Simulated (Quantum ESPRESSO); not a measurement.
# Quadrupole interaction in SnH8(NF3)2 (changed cell)

```yaml
crystal:
  lattice:
    - [6.22358, 0.00000, 0.00000]
    - [-3.11179, 5.38977, 0.00000]
    - [0.00000, 0.00000, 4.93750]
  atoms:
    - { symbol: Sn, position: [0.00000, 0.00000, 0.00000] }
    - { symbol: H, position: [0.33333, 0.66667, 0.86243] }
    - { symbol: H, position: [0.66667, 0.33333, 0.13757] }
    - { symbol: H, position: [0.51271, 0.75635, 0.58034] }
    - { symbol: H, position: [0.48729, 0.24365, 0.41966] }
    - { symbol: H, position: [0.24365, 0.75635, 0.58034] }
    - { symbol: H, position: [0.75635, 0.24365, 0.41966] }
    - { symbol: H, position: [0.24365, 0.48729, 0.58034] }
    - { symbol: H, position: [0.75635, 0.51271, 0.41966] }
    - { symbol: N, position: [0.33333, 0.66667, 0.65428] }
    - { symbol: N, position: [0.66667, 0.33333, 0.34572] }
    - { symbol: F, position: [0.30598, 0.15299, 0.77076] }
    - { symbol: F, position: [0.69402, 0.84701, 0.22924] }
    - { symbol: F, position: [0.84701, 0.15299, 0.77076] }
    - { symbol: F, position: [0.15299, 0.84701, 0.22924] }
    - { symbol: F, position: [0.84701, 0.69402, 0.77076] }
    - { symbol: F, position: [0.15299, 0.30598, 0.22924] }
```
The cell was made here from a computed Materials Project entry: strained by +2 % along the unique axis and by -1 % across it, atoms relaxed (PBE without dispersion, pw.x of a modified build of Quantum ESPRESSO, symmetry kept). The parent is SnH8(NF3)2 in P-3m1; whether this form has been observed was not checked. Stability against distortions was not tested.

Principal values are ordered |Vxx| ≤ |Vyy| ≤ |Vzz|, η = (Vxx − Vyy)/Vzz, and C_Q = eQVzz/h is given by its size. Cores are frozen. Against all-electron runs on small test molecules, this scheme's |Vzz| missed by −3 to +1 % on H, under 1 % on N, −6 to +4 % (−29 % in KF) on F. Sn had no test against all-electron runs. Spin–orbit coupling is left out, a limit on Sn. Static lattice: thermal averaging is not included.

Quadrupole moments taken as inputs (sizes, barn, from the tables of PySCF and pymatgen): ²H 0.00286, ¹⁴N 0.0204.

Question: What do the calculations give at each independent site (field gradients by the PAW reconstruction of the field gradient on a scalar-relativistic PBE ground state (Quantum ESPRESSO, JTH datasets), 30 Ha, k-mesh 4×4×5 through Γ)?

Answer: 
```csv
site,site symmetry,Vzz (10²¹ V/m²),η_Q,∣C_Q∣ (MHz)
Sn (atom 1),-3m,0.86,0.00,–
"H1 (atoms 2, 3)",3m,3.12,0.00,0.22 (²H)
"H2 (atoms 4, 5, 6, 7, 8, 9)",m,2.88,0.02,0.20 (²H)
"N (atoms 10, 11)",3m,0.54,0.00,0.27 (¹⁴N)
"F (atoms 12, 13, 14, 15, 16, 17)",m,12.06,0.03,–
```
